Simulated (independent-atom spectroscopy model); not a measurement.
## X-ray reflectivity of TiN / V / Si

Model calculation of the specular X-ray reflectivity by Parratt recursion with Névot-Croce roughness and Henke factors; no beam divergence or background; θ is the grazing angle of incidence, not 2θ. Photon energy 8047.8 eV; layers from the top.

```
layer  density (g/cm³)  thickness (nm)  roughness of its top (nm)
  TiN             4.52            4.11                       0.52
    V             5.82            9.98                       0.58
   Si             2.33       substrate                       0.79
```

(θ (°), log₁₀ R): (0.100, -0.02), (0.150, -0.03), (0.200, -0.05), (0.250, -0.10), (0.300, -0.21), (0.350, -0.46), (0.400, -1.02), (0.450, -2.24), (0.500, -2.25), (0.550, -1.96), (0.600, -2.14), (0.650, -2.71), (0.700, -4.04), (0.750, -3.08), (0.800, -2.76), (0.850, -2.77), (0.900, -3.02), (0.950, -3.49), (1.000, -3.78), (1.050, -3.49), (1.100, -3.34), (1.150, -3.38), (1.200, -3.58), (1.250, -3.95), (1.300, -4.34), (1.350, -4.31), (1.400, -4.17), (1.450, -4.20), (1.500, -4.40), (1.550, -4.78), (1.600, -5.22), (1.650, -5.13), (1.700, -4.94), (1.750, -4.92), (1.800, -5.06), (1.850, -5.30), (1.900, -5.44), (1.950, -5.38), (2.000, -5.30), (2.050, -5.31), (2.100, -5.41), (2.150, -5.57), (2.200, -5.74), (2.250, -5.83), (2.300, -5.86), (2.350, -5.92), (2.400, -6.04), (2.450, -6.22), (2.500, -6.42), (2.550, -6.57), (2.600, -6.66), (2.650, -6.73), (2.700, -6.83), (2.750, -6.96), (2.800, -7.08), (2.850, -7.16), (2.900, -7.20), (2.950, -7.23), (3.000, -7.29), (3.050, -7.38)

The reflectivity stays below one half from 0.35° on. Away from its ends the grid shows 6 minima deeper than 0.02 in log₁₀ R, and log₁₀ R is -7.4 at 3.05°.
